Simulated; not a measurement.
A starting guess for SiC4:

```
CELL_PARAMETERS angstrom
      5.62339     0.00000     0.00000
      0.00000     5.62339     0.00000
      0.00000     0.00000     5.62339
ATOMIC_POSITIONS crystal
  Si 0.00000 0.00000 0.00000
  Si 0.50000 0.50000 0.50000
  C  0.18788 0.18788 0.18788
  C  0.31211 0.31211 0.31211
  C  0.18788 0.81212 0.81212
  C  0.31211 0.68788 0.68788
  C  0.81212 0.18788 0.81212
  C  0.68788 0.31211 0.68788
  C  0.81212 0.81212 0.18788
  C  0.68788 0.68788 0.31211
```

Question: What pressure and largest force component does the unnamed program at the r²SCAN level (PAW) find here?

Answer: -0.7 GPa and 0.51 eV/Å.

Question: Cell and atoms are relaxed under the start's symmetry. What changes?

Answer: The volume shrinks by 1.4 % and the energy changes by -3 meV/atom; space group Pn-3m. Structure at the end of this first relaxation, on a coarse k-mesh:
```
CELL_PARAMETERS angstrom
      5.59772     0.00000     0.00000
      0.00000     5.59772     0.00000
      0.00000     0.00000     5.59772
ATOMIC_POSITIONS crystal
  Si 0.00000 0.00000 0.00000
  Si 0.50000 0.50000 0.50000
  C  0.18730 0.18730 0.18730
  C  0.31270 0.31270 0.31270
  C  0.18730 0.81270 0.81270
  C  0.31270 0.68730 0.68730
  C  0.81270 0.18730 0.81270
  C  0.68730 0.31270 0.68730
  C  0.81270 0.81270 0.18730
  C  0.68730 0.68730 0.31270
```

The start of the workflow was typed in or built on a structure type; neither database checked (COD, Materials Project) lists it. Its standing as an ambient phase is unchecked. The cell was relaxed with r²SCAN under the symmetry of its start; whether a distortion lowers the energy is not shown. Its formation energy is positive at this level, so the cell may be metastable or incomplete.

Potentials: the earlier of the program's two PAW sets. The files were generated under PBE; for other functionals the program regenerates the frozen cores, and for LDA and PBEsol the local potential too.
